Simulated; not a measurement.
One crystal and one scan (energy over volume and axial ratio) at two levels, PBE-D3(BJ) (plane waves to 420 eV, PAW, scalar-relativistic) and r2SCAN+rVV10 (plane waves to 500 eV, PAW, scalar-relativistic), each from its own relaxed cell and on its own mesh. The cell shown is that of PBE-D3(BJ).

TaS$_{2}$ (CdI2 type)

```xyz
3
Lattice="3.3288 0.0000 0.0000 -1.6644 2.8828 0.0000 0.0000 0.0000 5.7862" Properties=species:S:1:pos:R:3 pbc="T T T"
Ta     0.0000     0.0000     0.0000
S      0.0000     1.9219     1.5448
S      1.6644     0.9609     4.2413
```

The relaxed cell is deformed in two ways at once: its volume V is scaled, and at that volume it is stretched along z (the c axis of the conventional cell) so that c/a changes. Fractional atomic positions are held.

E stands for the smeared free energy. Spin-orbit coupling is left out, though Ta is heavy. TaS2 is run without spin polarisation. TaS2 was relaxed with its symmetry unable to fall. As the atoms are clamped, bonds stretch with the cell, which overstates energies and stresses. With partly filled bands, the response to shear is sensitive to the k mesh, so small differences along c/a are uncertain. Percentages come from the unrounded values.

```
quantity                                                                                      PBE-D3(BJ)  r2SCAN+rVV10  PBE-D3(BJ) − r2SCAN+rVV10
--------------------------------------------------------------------------------------------  ----------  ------------  -------------------------
Lattice constant a (Å)                                                                             3.329         3.366            -0.037 (-1.1 %)
Lattice constant c (Å)                                                                             5.786         5.954            -0.168 (-2.8 %)
Relaxed volume (Å³/atom)                                                                           18.51         19.48             -0.97 (-5.0 %)
Modulus against c/a change at fixed volume, (3/4V)·∂²E/∂(ln c/a)² (fit, atoms clamped) (GPa)          62            58                  +4 (+7 %)
```

PBE-D3(BJ) gives the higher value for: modulus against c/a change at fixed volume. PBE-D3(BJ) gives the lower value for: lattice constant a; lattice constant c; relaxed volume. Neither level is exact: the differences show how much the result hangs on the functional.

(A scan under strain: stresses follow from slopes of the energy per volume, elastic moduli from its curvatures.)
